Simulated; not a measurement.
CdS (zinc blende, F-43m) under volume change, PBEsol (plane waves, PAW), scaled uniformly.

| V (Å³/atom) | E − E(relaxed) (meV/atom) | P (GPa) | gap on the k-mesh (eV) |
|---|---|---|---|
| 22.475 | ? | ? | ? |
| 23.216 | 19.1 | 4.38 | 1.13 |
| 23.957 | ? | ? | ? |
| 24.697 | 0.0 | 0.00 | 1.01 |
| 25.438 | 4.0 | -1.70 | 0.95 |
| 26.179 | 15.3 | -3.13 | 0.89 |
| 26.920 | 32.6 | -4.34 | 0.83 |

**Question.** Fill in the missing entries.

**Answer.** 
- 22.475, E − E(relaxed) (meV/atom): 45.7
- 22.475, P (GPa): 7.20
- 22.475, gap on the k-mesh (eV): 1.19
- 23.957, E − E(relaxed) (meV/atom): 4.5
- 23.957, P (GPa): 2.01
- 23.957, gap on the k-mesh (eV): 1.07

**Question.** What does a third-order Birch–Murnaghan fit give for V₀, B₀ and B′?

**Answer.** V₀ = 24.70 Å³/atom, B₀ = 61.4 GPa, B′ = 4.6.

**Question.** How does the gap respond to pressure near equilibrium?

**Answer.** dE_g/d ln V ≈ -2.0 eV, so dE_g/dP = −(dE_g/d ln V)/B₀ ≈ 33 meV/GPa (for the gap sampled on this mesh).

The PBEsol relaxation kept the symmetry of its start. Spin–orbit coupling is left out wherever it is not named.

Potentials: the later of the program's two PAW sets.
